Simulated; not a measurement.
A plane-wave DFT run (scalar-relativistic PAW potentials unless the input names others): input and command.

```yaml
crystal:
  lattice:
    - [3.1900701689, 0.0, 0.0]
    - [-1.5950350845, 4.2234640872, 0.0]
    - [0.0, 0.0, 26.8870703529]
  atoms:
    - { symbol: Xx, position: [0.429898355, 0.85979671, 0.3161370833] }
    - { symbol: Mo, position: [0.1426273684, 0.2852547368, 0.3529469047] }
    - { symbol: Si, position: [0.8553563818, 0.7107127636, 0.3897567261] }
    - { symbol: Si, position: [0.5725257234, 0.1450514468, 0.4259975806] }
    - { symbol: Mo, position: [0.2844988449, 0.5690762639, 0.4626677084] }
    - { symbol: Si, position: [0.9983956533, 0.9967586853, 0.5002320634] }
    - { symbol: Si, position: [0.7135468421, 0.4269292875, 0.5368272754] }
    - { symbol: Mo, position: [0.4216757548, 0.8438466265, 0.5702358158] }
    - { symbol: Si, position: [0.1319138935, 0.2624964794, 0.6037350739] }
    - { symbol: Pt, position: [0.8819138935, 0.7624964794, 0.6366923712] }
basis:
  ecutwfc: 420
kpoints:
  mp_grid: { grid: [10, 7, 1] }
hamiltonian:
  xc: pbesol
scf:
  occupations: { method: gaussian, width: 0.1 }
  max_iter: 60
output:
  forces: true
  eigenvalues: true
  stress: true
efield:
  axis: 3
  dipole_correction: true
  ramp_width: 0.04
```

```bash
dft run input.yaml --threads 2 --pin off --max-ram 5120MiB --backend cpu --events-out ev --progress --plain --runs-dir out
```

Question: What is wrong with this input?

Answer: The program refuses it, because of an unknown element (crystal.atoms[0].symbol: "Si" → "Xx"). With the sound run's settings it is accepted.

Abridged log:
```
Error: YAML parse error: error: line 7 column 17: `Xx` is not an element symbol (H … Og, case-exact)
 --> <input>:7:17
  |
5 |     - [0.0, 0.0, 26.8870703529]
6 |   atoms:
7 |     - { symbol: Xx, position: [0.429898355, 0.85979671, 0.3161370833] }
  |                 ^ `Xx` is not an element symbol (H … Og, case-exact)
8 |     - { symbol: Mo, position: [0.1426273684, 0.2852547368, 0.3529469047] }
9 |     - { symbol: Si, position: [0.8553563818, 0.7107127636, 0.3897567261] }
  |
```